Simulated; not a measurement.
PbS:
Space group P6₃/mmc (No. 194); a = b = 4.123 Å, c = 7.333 Å, α = β = 90.00°, γ = 120.00°

```json
[
 {"atom": "Pb", "site": "2a", "symmetry": "-3m.", "x": "0.0000", "y": "0.0000", "z": "0.0000"},
 {"atom": "S", "site": "2d", "symmetry": "-6m2", "x": "0.6667", "y": "0.3333", "z": "0.2500"}
]
```

Relaxed at zero pressure with r²SCAN (plane waves, PAW).

Q: The volume is lowered by 3 % and shape and atoms relax at that volume. What pressure results, and how do the axes share the change?

A: 1.8 GPa; a -1.3 %, b -1.3 %, c -0.5 %; the energy rises by 4 meV/atom.

Q: The gap sampled on the k-mesh is 0.24 eV before. And after?

A: 0.08 eV.

Q: Give the new structure.

A: 
Space group P6₃/mmc (No. 194); a = b = 4.0714 Å, c = 7.2959 Å, α = β = 90.00°, γ = 120.00°

```json
[
 {"atom": "Pb", "site": "2a", "symmetry": "-3m.", "x": "0.0000", "y": "0.0000", "z": "0.0000"},
 {"atom": "S", "site": "2d", "symmetry": "-6m2", "x": "0.6667", "y": "0.3333", "z": "0.2500"}
]
```

The phase is kept; no other phase was compared at this pressure.

Space group P6_3/mmc (NiAs type). The workflow started from a Materials Project entry (that database holds measured and hypothetical structures alike); the Crystallography Open Database copy checked does not list it. It is not the phase usual at ambient conditions (space group No. 225). The cell was relaxed with r²SCAN under the symmetry of its start; whether a distortion lowers the energy is not shown. Spin–orbit coupling is left out wherever it is not named.

Potentials: the later of the program's two PAW sets.
